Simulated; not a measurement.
NbN:
Space group Fm-3m (No. 225); a = b = c = 4.4115 Å, α = β = γ = 90.00°

```tsv
atom	site	symmetry	x	y	z
N	4a	m-3m	0.0000	0.0000	0.0000
Nb	4b	m-3m	0.5000	0.5000	0.5000
```
(The calculation used a cell of 2 atoms; values per cell refer to that cell.)

Relaxed with r²SCAN.

**Question.** Decompose the optical modes at the zone centre into irreducible representations, and say which are infrared and Raman allowed.

**Answer.** Point group m-3m: Γ_opt = T1u. Infrared: T1u. Raman: none.

**Question.** Assign frequencies (DFPT, plane-wave PAW r²SCAN).

**Answer.** T1u 386 cm⁻¹.

Symmetry was held in the r²SCAN relaxation; of distortions, only those at the zone centre were tested. No spin polarisation was allowed. As this level gives no gap, phonon frequencies hold no LO–TO term and depend on the k-mesh and smearing (Fermi–Dirac, 0.1 eV here).

Potentials: the later of the program's two PAW sets.
